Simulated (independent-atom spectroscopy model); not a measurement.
**X-ray reflectivity of Ag / Cr / HfN / SiO₂**

Calculated: specular X-ray reflectivity by Parratt recursion with Névot-Croce roughness and Henke factors; no beam divergence or background; θ is the grazing angle of incidence, not 2θ. Photon energy 10000 eV; layers from the top.

| layer | density (g/cm³) | thickness (nm) | roughness of its top (nm) |
| --- | --- | --- | --- |
| Ag | 10.02 | 13 | 0.54 |
| Cr | 6.96 | 54.2 | 0.74 |
| HfN | 11.89 | 2.74 | 0.79 |
| SiO₂ | 2.2 | substrate | 0.35 |

```
θ (°)  log₁₀ R
 0.06    -0.01
 0.07    -0.01
 0.08    -0.01
 0.09    -0.01
  0.1    -0.02
 0.11    -0.02
 0.12    -0.02
 0.13    -0.02
 0.14    -0.02
 0.15    -0.03
 0.16    -0.03
 0.17    -0.03
 0.18    -0.03
 0.19    -0.04
  0.2    -0.04
 0.21    -0.04
 0.22    -0.05
 0.23    -0.05
 0.24    -0.05
 0.25    -0.06
 0.26    -0.06
 0.27    -0.07
 0.28    -0.08
 0.29    -0.09
  0.3    -0.11
 0.31    -0.14
 0.32    -0.17
 0.33    -0.21
 0.34    -0.28
 0.35    -0.32
 0.36    -0.42
 0.37    -0.56
 0.38    -0.60
 0.39    -0.77
  0.4    -1.08
 0.41    -1.07
 0.42    -1.17
 0.43    -1.68
 0.44    -1.59
 0.45    -1.35
 0.46    -1.60
 0.47    -1.89
 0.48    -1.45
 0.49    -1.33
  0.5    -1.59
 0.51    -1.87
 0.52    -1.52
 0.53    -1.39
 0.54    -1.60
 0.55    -2.08
```

The reflectivity stays below one half from 0.35° on. Away from its ends the grid shows 3 minima deeper than 0.02 in log₁₀ R, and log₁₀ R is -2.1 at 0.55°.
